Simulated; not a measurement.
Input:

Input:
```yaml
crystal:
  lattice:
    - [2.8228325744, 0.0, 0.0]
    - [-1.4114162872, 2.4446447201, 0.0]
    - [0.0, 0.0, 5.7538641966]
  atoms:
    - { symbol: W, position: [0.0, 0.0, 0.0] }
    - { symbol: W, position: [0.0, 0.0, 0.5] }
    - { symbol: N, position: [0.3333333333, 0.6666666667, 0.25] }
    - { symbol: N, position: [0.6666666667, 0.3333333333, 0.75] }
kpoints:
  mp_grid: { grid: [17, 17, 7] }
  band_path:
    path:
      - [[0.0, 0.0, 0.0], [0.5, 0.0, 0.0], [0.3333333333, 0.3333333333, 0.0], [0.0, 0.0, 0.0], [0.0, 0.0, 0.5], [0.5, 0.0, 0.5], [0.3333333333, 0.3333333333, 0.5], [0.0, 0.0, 0.5]]  # Γ-M-K-Γ-A-L-H-A
      - [[0.5, 0.0, 0.5], [0.5, 0.0, 0.0]]  # L-M
      - [[0.3333333333, 0.3333333333, 0.5], [0.3333333333, 0.3333333333, 0.0]]  # H-K
    npoints: 12
basis: { xc_grid: 2 }
hamiltonian:
  xc: pbesol
  pseudopotentials: { paw: { folder: ./paw }, kind: paw }
scf:
  n_extra_bands: 8
  convergence: { dr2_threshold: 0.0000000001 }
  occupations: { method: gaussian, width: 0.05 }
checkpoint: { write: metal.run }
output:
  forces: true
  stress: true
  eigenvalues: true
  cutoff_correction: 700 eV
  dos:
    e_range: [-15.0, 12.0]
    de: 0.05
    nscf_kmesh: { grid: [25, 25, 11] }
    projected: { site_lists: { cell: [N, W] } }
```

Output (shortened):

```
Pseudopotential: W, paw, valence charge 14
Pseudopotential: N, paw, valence charge 5
Functional definition: PBEsol
Crystal: 4 atoms, lattice volume = 39.706 Å³
Basis set: ecut = 420 eV, 787 PW (Γ), exchange–correlation on 40×40×80 points (8 copies of the dense FFT grid, shifted against one another)
Bands: 27, of which v1, the nominal top of the filled ones, is band 19 counted from 1 (18 counted from 0)
Symmetry: 24 space group operations
Space group: P63/mmc (ITA 194), of the structure as read, at distance tolerance 3.4e-5 Å
k-points: 132 of 2023
SCF iter   1: F=—  HF=-21274.464650 eV  |F-HF|=—  |Δ(HF+E_count)|=         —  Δρ=8.78e-2  dr2=3.27e0  ethr=3.10e-3  ⟨swp⟩=5.8  Hψ=15122  notcnv=0  defer=38
preconditioner: auto → Kerker (q_TF=auto, 2.708 Å⁻¹)
SCF iter   2: F=—  HF=-21273.908729 eV  |F-HF|=—  |Δ(HF+E_count)|=   5.56e-1  Δρ=4.86e-2  dr2=1.01e0  ethr=3.10e-3  ⟨swp⟩=2.0  Hψ=5403  notcnv=0  defer=236
SCF iter   3: F=—  HF=-21273.657102 eV  |F-HF|=—  |Δ(HF+E_count)|=   2.52e-1  Δρ=6.68e-3  dr2=8.37e-3  ethr=2.65e-3  ⟨swp⟩=2.0  Hψ=5317  notcnv=0  defer=236
SCF iter   4: F=—  HF=-21273.655816 eV  |F-HF|=—  |Δ(HF+E_count)|=   1.29e-3  Δρ=1.03e-3  dr2=4.13e-4  ethr=2.20e-5  ⟨swp⟩=2.7  Hψ=6511  notcnv=0  defer=231
SCF iter   5: F=—  HF=-21273.655775 eV  |F-HF|=—  |Δ(HF+E_count)|=   4.12e-5  Δρ=2.43e-4  dr2=2.65e-5  ethr=1.09e-6  ⟨swp⟩=2.0  Hψ=4557  notcnv=0  defer=231
SCF iter   6: F=—  HF=-21273.655783 eV  |F-HF|=—  |Δ(HF+E_count)|=   7.69e-6  Δρ=5.27e-5  dr2=1.36e-6  ethr=6.97e-8  ⟨swp⟩=2.2  Hψ=4434  notcnv=0  defer=231
SCF iter   7: F=—  HF=-21273.655783 eV  |F-HF|=—  |Δ(HF+E_count)|=   2.22e-7  Δρ=8.02e-6  dr2=2.85e-8  ethr=3.57e-9  ⟨swp⟩=2.4  Hψ=4711  notcnv=0  defer=231
SCF iter   8: F=—  HF=-21273.655783 eV  |F-HF|=—  |Δ(HF+E_count)|=   5.20e-9  Δρ=1.38e-6  dr2=8.36e-10  ethr=7.51e-11  ⟨swp⟩=2.4  Hψ=4946  notcnv=0  defer=231
SCF iter   9: F=-21273.655783 eV  HF=-21273.655783 eV  |F-HF|=1.46e-11  |Δ(HF+E_count)|=  1.49e-10  Δρ=2.02e-7  dr2=1.31e-11  ethr=1.00e-12  ⟨swp⟩=9.4  Hψ=13320  notcnv=0
SCF 1 converged in 9 iterations: F = -21273.655783 eV  dr2 = 1.31e-11
NSCF: frozen V_eff on 111 k-points
NSCF: frozen V_eff on 390 k-points
SCF converged after 9 iterations
Free energy (F): -21273.655783 eV
Harris-Foulkes:  -21273.655783 eV  (|F-HF|=1.46e-11)
Internal energy: -21273.653845 eV  (E = F + TS)
E sigma→0 (E₀):  -21273.654814 eV
Entropy (-TS):   -0.001938 eV (-0.484 meV/atom)
Estimated correction to a cutoff of 700 eV: -0.009274 eV
Fermi energy:    22.710412 eV
--- Per-component energies (eV) ---
  E_band       = -73.835966
  E_kinetic    = 1108.527978
  E_local      = -1203.409759  (includes V_loc(G=0)·N_el)
  E_nonlocal   = 24.425956
  E_hartree    = 490.298584
  E_xc         = -652.096043
  E_vxc        = -615.620707  (∫ρ·V_xc dr)
  E_paw        = -17148.522317  (= ΣΔE_a)
  E_vpaw       = -368.358535  (= ΣTr[D̂ρ^β])
  E_aug_tail   = 0.001875  (compensation charges beyond the density's cutoff)
  E_ewald      = -3893.380032
  E_core_change = 0.499913  (= ΣΔE_core)
  E_smearing   = -0.001938  (= −TS)
  E_closure    = 0.000000  (closes the sum)
  Σ components = -21273.655783   (vs F -21273.655783, Δ=0.00e0)
  [band-id]    e_kinetic+e_local+e_nonlocal+2·e_hartree+e_vxc+e_vpaw+e_augmentation_tail = -73.836025   (vs E_band -73.835966, Δ=-5.91e-5)
--- Forces (eV/Å), atoms counted from 1 ---
  atom   1  W      0.00000000     0.00000000     0.00000000
  atom   2  W      0.00000000     0.00000000     0.00000000
  atom   3  N      0.00000000     0.00000000     0.00000000
  atom   4  N      0.00000000     0.00000000     0.00000000
  max |Σ_I F_I| component: 1.85e-17 eV/Å
--- Stress (GPa, compression-positive) ---
        0.006195       0.000000       0.000000
        0.000000       0.006195       0.000000
        0.000000       0.000000       0.019765
  P = ⅓ Tr σ = 0.0107 GPa (0.107 kbar)
--- Band table (eV; the first three rows and the last of 132) ---
  k-point 0: bands = ["-52.4057", "-52.3696", "-17.3004", "-16.5801", "-16.1462", "-16.1462", "-16.0872", "-16.0872", "3.7718", "6.4593", "11.9482", "16.5851", "16.5851", "16.6845", "18.2743", "20.0234", "20.0234", "20.8184", "20.8184", "21.6495", "21.6495", …
  k-point 1: bands = ["-52.4039", "-52.3714", "-17.2666", "-16.6178", "-16.1433", "-16.1433", "-16.0901", "-16.0901", "3.8778", "6.2715", "12.1951", "16.3446", "16.6738", "16.6738", "18.5610", "19.4449", "19.4449", "21.3715", "21.3715", "21.7113", "21.7113", …
  k-point 2: bands = ["-52.3989", "-52.3764", "-17.1709", "-16.7222", "-16.1352", "-16.1352", "-16.0983", "-16.0983", "4.1828", "5.8014", "12.8410", "15.5893", "16.9370", "16.9370", "18.6554", "18.6554", "19.2159", "21.8802", "21.8802", "21.9904", "21.9904", …
  k-point 131: bands = ["-52.2957", "-52.2882", "-16.9366", "-16.9122", "-16.8026", "-16.7840", "-16.7788", "-16.6469", "6.4386", "6.5061", "14.1043", "14.1074", "15.1917", "15.4979", "15.7804", "16.2157", "20.6861", "20.7445", "23.8485", "24.0355", …
```

Cost: roughly 29 core-seconds on shared cores.

Space group P6_3/mmc (NiAs type). The start of the workflow was typed in or built on a structure type; neither database checked (COD, Materials Project) lists it. COD files the formula under space group No. 187, 225, so this cell is another polymorph or a model. Whether it is the stable phase at ambient conditions was not checked. The cell was relaxed with PBEsol under the symmetry of its start; of distortions, only those at the zone centre were tested. No spin polarisation was allowed. Spin–orbit coupling is left out wherever it is not named.

Potentials: the earlier of the program's two PAW sets. The files were generated under PBE; for other functionals the program regenerates the frozen cores, and for LDA and PBEsol the local potential too.

The program is a plane-wave DFT code.
